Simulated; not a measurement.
An input:

Input:
```yaml
crystal:
  lattice:
    - [3.5075330137, 0.0, 0.0]
    - [-1.7537665069, 3.0376126945, 0.0]
    - [0.0, 0.0, 3.5724394517]
  atoms:
    - { symbol: Zr, position: [0.0, 0.0, 0.0] }
    - { symbol: Se, position: [0.3333333333, 0.6666666667, 0.5] }
kpoints:
  mp_grid: { grid: [13, 13, 11] }
basis: { xc_grid: 2 }
hamiltonian:
  xc: lda
  pseudopotentials: { kind: paw }
scf:
  occupations: { method: gaussian, width: 0.05 }
relax:
  f_tol: 0.002
  max_steps: 60
  cell: { stress_tol: 0.015 }
output: { eigenvalues: true }
```

Task: How many symmetry operations and irreducible k-points will the run report?

Result: 12 operations, 126 of 1859 k-points.

Task: With a cutoff of 420 eV, how many plane waves at Γ?

Result: 761.

It took roughly 28 core-seconds on shared server cores.

Space group P-6m2. The first step of the workflow began from a Materials Project structure, measured or hypothetical; the Crystallography Open Database copy checked does not list it. Whether it is the stable phase at ambient conditions was not checked. Symmetry was held in the LDA relaxation; its stability against distortions is not shown here. The run is not spin-polarised.

Potentials: the later of the program's two PAW sets.

The program is a plane-wave DFT code.
